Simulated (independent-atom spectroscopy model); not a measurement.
Simulated ion backscattering from a thin film (Rutherford cross sections with L'Ecuyer screening, mean atomic weights, no energy loss or resonances); ideal resolution, and atoms about as light as the ion give no peak. Conditions: 0.3 MeV ¹H ions, scattering angle 120°.

Problem. Which composition gives this spectrum?

```
energy (keV)  relative intensity
       255.8                 7.5
       289.6                62.1
       295.7               100.0
```

In this model the signal per atom, relative to the largest, is 0.0124 for the peak at 255.8, 0.207 for the peak at 289.6, 1.00 for the peak at 295.7.

A. RbBi₃F₁₀
B. RbBiF₆
C. Rb₃BiF₆
D. RbBiF₄

Solution. C. Assignments: 255.8 F, 289.6 Rb, 295.7 Bi. Intensity over signal per atom gives F 7.5/0.0124 ≈ 600, Rb 62.1/0.207 ≈ 300, Bi 100.0/1.00 ≈ 100, in the ratio 6 : 3 : 1.
